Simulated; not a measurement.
# Structure relaxation, V

The start is a generated trial cell of V in the AFLOW prototype A_hP4_194_f (as in C). The structure is fully relaxed (lattice and positions, P = 0) with PBE (plane waves to 420 eV, PAW, scalar-relativistic). The first steps use a coarse 11×11×6 k-mesh.

Input geometry:
```
CELL_PARAMETERS angstrom
      3.36605     0.00000     0.00000
     -1.68302     2.91508     0.00000
      0.00000     0.00000     5.61410
ATOMIC_POSITIONS crystal
  V  0.33333 0.66667 0.05995
  V  0.66667 0.33333 0.55995
  V  0.66667 0.33333 0.94005
  V  0.33333 0.66667 0.44005
```
Spin-polarised start, with parallel moments on V.

| Property | Result |
|---|---|
| Outcome | The space group goes from P6₃/mmc (No. 194) to P6/mmm (No. 191), with 2 atoms in the primitive cell |
| Energy released | about 1.3 eV/atom |
| Volume change | +30.8 %, from 13.77 to 18.01 Å³/atom |
| Shortest distances (start → end) | The closest pairs of elements (up to four, under 3.6 Å), start → end: V–V 2.06 → 2.34 Å |
| Band gap at the end | no gap (metallic) |
| Moments at the end | zero (the starting moments vanished) |
| Optimiser moves | 20 |

Final values are on a 13×13×20 k-mesh of the relaxed cell. The start holds a very short contact (V–V 2.06 Å). No spin polarisation in the result: the starting moments vanished.

The run could not lower the symmetry of its start; a shaken copy of this end point relaxes with PBE to Im-3m (No. 229), 1.51 eV/atom lower.

The relaxed structure here is a generated cell of V: the first start was made by placing the elements on the sites of a structure type, and the end was not matched to a known phase here, so it may be hypothetical. Known forms of V include space group No. 229.
